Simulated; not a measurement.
LiBr:
```yaml
crystal:
  lattice:
    - [4.13625, 0.00000, 0.00000]
    - [-2.06813, 3.58210, 0.00000]
    - [0.00000, 0.00000, 6.61633]
  atoms:
    - { symbol: Li, position: [0.66667, 0.33333, 0.87799] }
    - { symbol: Li, position: [0.33333, 0.66667, 0.37799] }
    - { symbol: Br, position: [0.66667, 0.33333, 0.49701] }
    - { symbol: Br, position: [0.33333, 0.66667, 0.99701] }
```

Relaxed with PBEsol.

Give charges and volumes of the independent atoms from Bader basins, PBEsol in a plane-wave PAW code.



```
atom  Bader charge (e)  Bader volume (Å³)
----  ----------------  -----------------
Li1              +0.88                4.0
Br3              -0.88               44.8
```

Space group P6_3mc (wurtzite). The first step of the workflow began from a Materials Project structure, measured or hypothetical; the Crystallography Open Database copy checked does not list it. It is not the phase usual at ambient conditions (space group No. 225). The cell was relaxed with PBEsol under the symmetry of its start; whether a distortion lowers the energy is not shown.

Potentials: the later of the program's two PAW sets.
